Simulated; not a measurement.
Sc2CTe2:
```
CELL_PARAMETERS angstrom
      3.42042     0.00000     0.00000
     -1.71021     2.96217     0.00000
      0.00000     0.00000    40.00000
ATOMIC_POSITIONS crystal
  Te 0.33333 0.66667 0.41170
  Sc 0.66667 0.33333 0.46970
  C  0.00000 0.00000 0.50000
  Sc 0.33333 0.66667 0.53030
  Te 0.66667 0.33333 0.58830
```
The layer is periodic in x and y and isolated along z.

Relaxed with PBE. Special points in fractions of this cell's reciprocal vectors: Γ (0.000, 0.000, 0.000); M (0.500, 0.000, 0.000); K (0.333, 0.333, 0.000).

Task: List the band energies nearest the Fermi level at these points for PBE with spin–orbit coupling (plane waves, PAW).

Result: In eV from the Fermi level; about four levels below and three above (degenerate sets whole), none deeper than 8.9 eV; points with the same levels are listed once.

```json
[
 {"k": "Γ", "below": "-1.29 -1.29 -1.28 -1.28", "above": "1.44 1.44 1.74 1.74"},
 {"k": "M", "below": "-1.51 -1.51 -1.30 -1.30", "above": "0.01 0.01 0.14 0.14"},
 {"k": "K", "below": "-1.68 -1.68 -1.28 -1.28", "above": "1.59 1.59 2.49 2.49"}
]
```

Space group P-3m1 (M2XT2 MXene (fcc sites)-type). The layer was typed in or built on a layer type; whether it exists free-standing was not checked. The PBE relaxation kept the symmetry of its start; its stability against distortions is not shown here. The run is not spin-polarised.

Potentials: the later of the program's two PAW sets.
